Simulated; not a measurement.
Given:

MgCO3:
Space group R-3c, hexagonal axes (No. 167); a = b = 4.6485 Å, c = 14.9300 Å, α = β = 90.00°, γ = 120.00°

```csv
atom,site,symmetry,x,y,z
Mg,6b,-3.,0.0000,0.0000,0.0000
C,6a,32,0.0000,0.0000,0.2500
O,18e,.2,0.2772,0.2772,0.7500
```
(The calculation used a cell of 10 atoms; values per cell refer to that cell.)

This is the PBEsol-relaxed structure.

### Question
All from the unnamed program at the PBEsol level (PAW), unless another level is named. Estimate the smallest direct gap on the standard path.

### Answer
5.65 eV.

### Question
What about the formation energy from the elements (no fitted shifts)?

### Answer
-2.08 eV/atom.

### Question
And the weight of the valence-edge state by species (Voronoi cells)?

### Answer
O 95 %, Mg 3 %, C 2 %.

The workflow started from a Materials Project entry (that database holds measured and hypothetical structures alike); the Crystallography Open Database files this formula in space group No. 167, but the cells were not matched. Whether it is the stable phase at ambient conditions was not checked. The PBEsol relaxation kept the symmetry of its start; its stability against distortions is not shown here. The references are the lowest solids computed at this level, not always the standard phases (solids in place of the gases).

Potentials: the later of the program's two PAW sets.
